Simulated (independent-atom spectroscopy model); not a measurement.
Calculated: refractive index n = 1 − δ + i β from Henke atomic scattering factors, independent atoms; the tables cover 30 eV to 30 keV.

The intended calculation: Sm₂Re₃B₆, density 11.358 g/cm³, photon energy 929.7 eV.

Q: This was typed. What does the program do?

```yaml
formula: Sm6Re3B2
density: 11.358   # g/cm3
photon_energy: 929.7   # eV
```

A: It runs and returns δ = 1.137e-03, β = 4.020e-04. The atom counts were typed in reverse order, Sm₆Re₃B₂ for Sm₂Re₃B₆. The sound input gives δ = 1.325e-03 and β = 4.567e-04.
